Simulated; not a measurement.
HgI₂ in space group Cmc2_1 (No. 36; Hg on 4a, I on 4a, I on 4a), plane-wave PAW PBE. The conduction-band minimum lies at Γ, with 1 equivalent valley. Second derivatives d²E/dk² of the lowest band at one valley (eV·Å²), along Cartesian directions:…

| direction | d²E/dk² |
|---|---|
| [100] | 10.05 |
| [010] | 14.91 |
| [001] | 19.86 |
| [110] | 12.48 |
| [101] | 14.96 |
| [011] | 17.38 |

### Question
Find the principal effective masses, the density-of-states mass and the conductivity mass.

### Answer
Off-diagonal terms follow from H_xy = H[110] − (H_xx + H_yy)/2, and m*/mₑ = 7.620 eV·Å² over each eigenvalue: 0.38, 0.51, 0.76. One valley's DOS mass (m₁m₂m₃)^(1/3) = 0.53, conductivity mass 3/(Σ 1/mᵢ) = 0.51 mₑ.

### Question
What effective density of states Nc follows at 300 K for parabolic valleys?

### Answer
Nc = 2.509e19 × 1 × (0.53)^(3/2) ≈ 9.7e18 cm⁻³.

The first step of the workflow began from a Materials Project structure, measured or hypothetical; the Crystallography Open Database files this formula in space group No. 36, but the cells were not matched. Whether it is the stable phase at ambient conditions was not checked. Symmetry was held in the PBE relaxation; whether a distortion lowers the energy is not shown. The volume lies over 15 % above that of the usual cell of this phase: another minimum, or an error of the functional. A crystal of weakly bound molecules computed without a dispersion correction: the cell and the soft elastic constants depend strongly on that. Spin–orbit coupling is left out wherever it is not named.

Potentials: the later of the program's two PAW sets.

Edges and masses are those of Kohn–Sham bands, whose gap is no quasiparticle gap.
